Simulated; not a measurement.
Data:

YP:
```
YP
1.0
    0.00000     2.83514     2.83514
    2.83514     0.00000     2.83514
    2.83514     2.83514     0.00000
Y P
1 1
Direct
  0.00000   0.00000   0.00000
  0.50000   0.50000   0.50000
```

This is the PBE-relaxed structure.

Task: All from DFT-PBE with PAW potentials, unless another level is named. Give the Young's modulus.

Result: 144 GPa.

Task: What about the highest zone-centre frequency?

Result: 239 cm⁻¹.

Task: Predict the elastic constants (relaxed ions, GPa).

Result: C11 = 199, C12 = 28.9, C44 = 46.1.

Space group Fm-3m (rock salt). The first step of the workflow began from a Materials Project structure, measured or hypothetical; the Crystallography Open Database files this formula in space group No. 225, but the cells were not matched. Its standing as an ambient phase is unchecked. The PBE relaxation kept the symmetry of its start; of distortions, only those at the zone centre were tested. No spin polarisation was allowed. As this level gives no gap, shear constants depend on the k-mesh and smearing (Fermi–Dirac, 0.1 eV here). As this level gives no gap, phonon frequencies hold no LO–TO term and depend on the k-mesh and smearing (Fermi–Dirac, 0.1 eV here).

Potentials: the later of the program's two PAW sets.
